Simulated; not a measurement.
A starting guess for Cu:

```
CELL_PARAMETERS angstrom
      0.00000     1.80500     1.80500
      1.80500     0.00000     1.80500
      1.80500     1.80500     0.00000
ATOMIC_POSITIONS crystal
  Cu 0.00000 0.00000 0.00000
```

Q: What pressure does plane-wave PAW PBE+D3(BJ) find here?

A: -5.8 GPa.

Q: Cell and atoms are relaxed under the start's symmetry. What changes?

A: The volume shrinks by 3.8 % and the energy changes by -8 meV/atom; space group Fm-3m. Structure at the end of this first relaxation, on a 16×16×16 k-mesh:
```
CELL_PARAMETERS angstrom
      0.00000     1.78209     1.78209
      1.78209     0.00000     1.78209
      1.78209     1.78209     0.00000
ATOMIC_POSITIONS crystal
  Cu 0.00000 0.00000 0.00000
```

The cell was relaxed with PBE+D3(BJ) under the symmetry of its start. The run is not spin-polarised. The pairwise dispersion correction was not fitted to metals.

Potentials: the later of the program's two PAW sets.
